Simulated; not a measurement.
**From formation energies to a reaction energy: Ta2AlN3**

All numbers below come from DFT PBE, scalar-relativistic, plane waves, PAW. Settings: cutoff 420 eV, Γ-centred meshes spaced at most about 0.3 Å⁻¹, and about 0.25 Å⁻¹ or finer for metals (2π included), Gaussian smearing. No spin polarisation.

Energies over the elements count from the elements' standard structures at the same level (N₂ as a molecule), with no fitted energy shifts.

These are static total energies at zero pressure. These runs have no spin–orbit coupling, which can matter for Ta.

A trial structure of Ta2AlN3 (reached from: Ta/Al ordered on a cell of TaN; relaxed: space group P-62m (No. 189), a = 5.114 Å, c = 2.944 Å) has a formation energy of -0.887 eV/atom. At its composition the lowest mixture among the elements and 10 reference phases computed alike (others may be missing) consists of these:

```tsv
phase	source	ΔE_f (eV/atom)
AlN (P6_3mc)	COD	-1.368
TaN (P-62m)	Materials Project	-1.164
```

Question: Write the balanced decomposition and find its energy per atom, per formula unit and per mole of formula units.

Answer: Balancing Ta, Al and N gives Ta2AlN3 → AlN + 2 TaN. The left side holds 6 atoms, and the products take 2/6 (AlN) and 4/6 (TaN) of them. The mixture therefore lies at 2/6 × (-1.368) + 4/6 × (-1.164) = -1.232 eV/atom. The reaction energy is -1.232 − (-0.887) = -0.345 eV/atom. Times 6 atoms that is -2.070 eV per Ta2AlN3, and times 96.485 it is -200 kJ per mole of Ta2AlN3. Decomposition is downhill, so the trial structure is unstable against this mixture.
